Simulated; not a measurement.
MgO in space group P6_3/mmc (No. 194; Mg on 2c, O on 2d) under volume change, plane-wave PAW r²SCAN, shape and atoms relaxed at each volume.

```csv
V (Å³/atom),E − E(relaxed) (meV/atom),P (GPa),gap on the k-mesh (eV)
10.034,44.6,15.61,4.61
10.365,18.8,9.59,4.42
10.695,4.4,4.42,4.25
11.026,0.0,-0.01,4.09
11.357,4.1,-3.82,3.93
11.688,15.4,-7.10,3.79
12.019,33.1,-9.92,3.65
```

Task: What does a third-order Birch–Murnaghan fit give for V₀, B₀ and B′?

Result: V₀ = 11.03 Å³/atom, B₀ = 137 GPa, B′ = 4.0.

Task: How does the gap respond to pressure near equilibrium?

Result: dE_g/d ln V ≈ -5.3 eV, so dE_g/dP = −(dE_g/d ln V)/B₀ ≈ 39 meV/GPa (for the gap sampled on this mesh).

The workflow started from a Materials Project entry (that database holds measured and hypothetical structures alike); the Crystallography Open Database copy checked does not list it. It is not the phase usual at ambient conditions (space group No. 225). Symmetry was held in the r²SCAN relaxation; its stability against distortions is not shown here.

Potentials: the earlier of the program's two PAW sets. The files were generated under PBE; for other functionals the program regenerates the frozen cores, and for LDA and PBEsol the local potential too.
